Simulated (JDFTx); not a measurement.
An input for JDFTx (a modified build) (TiRh(100), CANDLE, water, 1 M KCl; bohr, hartree) and the course of its log:

```
lattice \
  5.5569475393 0.0000000000 0.0000000000 \
  0.0000000000 6.4457991193 0.0000000000 \
  0.0000000000 0.0000000000 46.8652078907
coords-type Lattice
ion Rh 0.0000000000 0.0000000000 -0.1185729840 0
ion Rh 0.0000000000 0.0000000000 0.0000000000 0
ion Rh 0.0000000000 0.0000000000 0.1185729840 0
ion Ti 0.5000000000 0.5000000000 -0.1751880451 0
ion Ti 0.5000000000 0.5000000000 -0.0592864920 0
ion Ti 0.5000000000 0.5000000000 0.0592864920 0
ion Ti 0.5000000000 0.5000000000 0.1751880451 0
ion-species pseudo/rh_pbe_v1.4.upf
ion-species pseudo/ti_pbe_v1.4.upf
elec-cutoff 20 100
elec-ex-corr gga-PBE
coulomb-interaction Slab 001
coulomb-truncation-embed 0 0 0
kpoint-folding 8 6 1
elec-smearing Fermi 0.01
elec-n-bands 61
target-mu -0.106206
electronic-scf nIterations 100 energyDiffThreshold 1e-07
fluid LinearPCM
pcm-variant CANDLE
fluid-solvent H2O
fluid-cation K+ 1
fluid-anion Cl- 1
fluid-minimize nIterations 400 knormThreshold 1e-12
wavefunction read f0.wfns
elec-initial-eigenvals f0.eigenvals
elec-initial-fillings read f0.fillings
fluid-initial-state f0.fluidState
dump-name f0_u0.$VAR
dump End State Ecomponents EigStats BandEigs Forces ElecDensity IonicPositions Fillings Kpoints Dtot FluidDebug BoundCharge FluidDensity
```

```
[one cycle in 5 is shown, and the last three; fluid-solver lines are left out]
	FillingsUpdate:  mu: -0.106206000  nElectrons: 95.896990
SCF: Cycle:  0   G: -466.232052868990934   dG: +1.981e+00   |Residual|: 1.924e-01   |deigs|: 6.685e-04
	FillingsUpdate:  mu: -0.106206000  nElectrons: 92.967290
SCF: Cycle:  5   G: -468.207854359596467   dG: -1.428e-01   |Residual|: 3.123e-02   |deigs|: 2.251e-03
	FillingsUpdate:  mu: -0.106206000  nElectrons: 93.522899
SCF: Cycle: 10   G: -468.158988868296774   dG: +5.225e-03   |Residual|: 2.900e-02   |deigs|: 2.288e-04
	FillingsUpdate:  mu: -0.106206000  nElectrons: 95.773940
SCF: Cycle: 15   G: -466.380214814964290   dG: -3.051e-02   |Residual|: 1.825e-01   |deigs|: 7.730e-05
	FillingsUpdate:  mu: -0.106206000  nElectrons: 93.613660
SCF: Cycle: 20   G: -468.139048820563744   dG: -7.237e-01   |Residual|: 4.120e-02   |deigs|: 4.460e-03
	FillingsUpdate:  mu: -0.106206000  nElectrons: 94.083132
SCF: Cycle: 25   G: -467.904262349588294   dG: -4.353e-01   |Residual|: 7.609e-02   |deigs|: 2.167e-03
	FillingsUpdate:  mu: -0.106206000  nElectrons: 92.420640
SCF: Cycle: 30   G: -468.120422916917164   dG: -1.088e-02   |Residual|: 3.465e-02   |deigs|: 1.069e-04
	FillingsUpdate:  mu: -0.106206000  nElectrons: 93.115455
SCF: Cycle: 35   G: -468.191390778886898   dG: -5.647e-03   |Residual|: 1.730e-02   |deigs|: 2.374e-04
	FillingsUpdate:  mu: -0.106206000  nElectrons: 92.618714
SCF: Cycle: 40   G: -468.188694336987055   dG: +1.877e-02   |Residual|: 1.567e-02   |deigs|: 5.845e-04
	FillingsUpdate:  mu: -0.106206000  nElectrons: 92.409366
SCF: Cycle: 45   G: -467.980546276180007   dG: -3.710e-01   |Residual|: 6.190e-02   |deigs|: 2.141e-03
	FillingsUpdate:  mu: -0.106206000  nElectrons: 95.443654
SCF: Cycle: 50   G: -466.659697598537434   dG: +1.281e+00   |Residual|: 1.639e-01   |deigs|: 4.997e-03
	FillingsUpdate:  mu: -0.106206000  nElectrons: 94.268759
SCF: Cycle: 55   G: -467.716365365874140   dG: -1.814e-01   |Residual|: 9.213e-02   |deigs|: 8.228e-04
	FillingsUpdate:  mu: -0.106206000  nElectrons: 92.967557
SCF: Cycle: 60   G: -468.202403391176176   dG: -5.954e-01   |Residual|: 1.165e-02   |deigs|: 5.899e-03
	FillingsUpdate:  mu: -0.106206000  nElectrons: 92.035815
SCF: Cycle: 65   G: -467.990554903519921   dG: -7.866e-02   |Residual|: 5.045e-02   |deigs|: 5.784e-04
	FillingsUpdate:  mu: -0.106206000  nElectrons: 91.764377
SCF: Cycle: 70   G: -467.743774784100765   dG: -1.032e-01   |Residual|: 7.118e-02   |deigs|: 6.842e-04
	FillingsUpdate:  mu: -0.106206000  nElectrons: 92.104761
SCF: Cycle: 75   G: -468.021896989986487   dG: -2.357e+00   |Residual|: 4.554e-02   |deigs|: 9.150e-03
	FillingsUpdate:  mu: -0.106206000  nElectrons: 92.470284
SCF: Cycle: 80   G: -468.144919784129968   dG: -1.425e-01   |Residual|: 2.502e-02   |deigs|: 1.498e-03
	FillingsUpdate:  mu: -0.106206000  nElectrons: 92.087002
SCF: Cycle: 85   G: -468.020752742991419   dG: -2.606e+00   |Residual|: 4.708e-02   |deigs|: 9.066e-03
	FillingsUpdate:  mu: -0.106206000  nElectrons: 90.820420
SCF: Cycle: 90   G: -466.240928425011759   dG: -2.906e+00   |Residual|: 1.443e-01   |deigs|: 6.672e-03
	FillingsUpdate:  mu: -0.106206000  nElectrons: 94.442652
SCF: Cycle: 95   G: -467.765380680069484   dG: +3.919e-01   |Residual|: 8.689e-02   |deigs|: 3.209e-03
	FillingsUpdate:  mu: -0.106206000  nElectrons: 93.129859
SCF: Cycle: 97   G: -468.213039127988338   dG: -4.580e-04   |Residual|: 8.755e-03   |deigs|: 1.652e-04
	FillingsUpdate:  mu: -0.106206000  nElectrons: 92.966171
SCF: Cycle: 98   G: -468.209661247015674   dG: +3.378e-03   |Residual|: 1.478e-02   |deigs|: 5.938e-04
	FillingsUpdate:  mu: -0.106206000  nElectrons: 93.013707
SCF: Cycle: 99   G: -468.212910989166915   dG: -3.250e-03   |Residual|: 1.103e-02   |deigs|: 2.183e-04
SCF: None of the convergence criteria satisfied after 100 iterations.
IonicMinimize: Iter:   0  G: -468.212910989166915  |grad|_K:  0.000e+00
IonicMinimize: Converged (|grad|_K<1.000000e-04).
```

This run gave no converged result. The electronic loop ended without meeting its threshold, so the last energy, electron count and forces aren't results.
